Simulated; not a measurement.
The cell whose phonons are given is a generated cell of AlPd: the first start was made by placing the elements on the sites of a structure type, and the end was not matched to a known phase here, so it may be hypothetical.

Phonons of a relaxed structure of AlPd by density-functional perturbation theory (low response-accuracy setting, no LO–TO term) at Γ and zone-boundary points with q components 0 or ½ of the primitive reciprocal vectors. The numbers are results of PBEsol (plane waves to 420 eV, PAW, scalar-relativistic), not measurements. Γ-centred k-mesh 18×18×12, Fermi–Dirac smearing 0.05 eV. The values are rounded to 5 cm⁻¹; in metals and narrow-gap cells they move by 10 % and more with mesh and smearing.

```
AlPd
1.0
    1.42796    -4.80588     0.00000
    1.42796     4.80588     0.00000
    0.00000     0.00000     4.22120
Al Pd
2 2
Direct
  0.58854   0.41146   0.25000
  0.41146   0.58854   0.75000
  0.85022   0.14978   0.25000
  0.14978   0.85022   0.75000
```

Space group Cmcm (No. 63).

Question: Are there soft modes? Where, and how strong?

Answer: One weak imaginary mode at Y (½, ½, 0) (35i cm⁻¹), among the points computed; so soft a mode may come from the choice of k-mesh and smearing or the low response accuracy, and no lower structure confirms it here.

Question: Give the phonon wavenumbers.

Answer: 
```
q                               wavenumbers (cm⁻¹; i marks imaginary)
-----------  --------------------------------------------------------
Γ                  0 (×3), 80 (×2), 120, 160, 185, 250, 265, 330, 355
S (½, 0, 0)   40, 80, 90 (×2), 175, 190, 240, 265, 295, 310, 340, 345
Y (½, ½, 0)  35i, 20, 80 (×2), 120, 130, 155, 190, 260, 305, 340, 350
Z (0, 0, ½)  75 (×2), 90 (×2), 125 (×2), 175 (×2), 260 (×2), 360 (×2)
```

The run was made without spin polarisation.
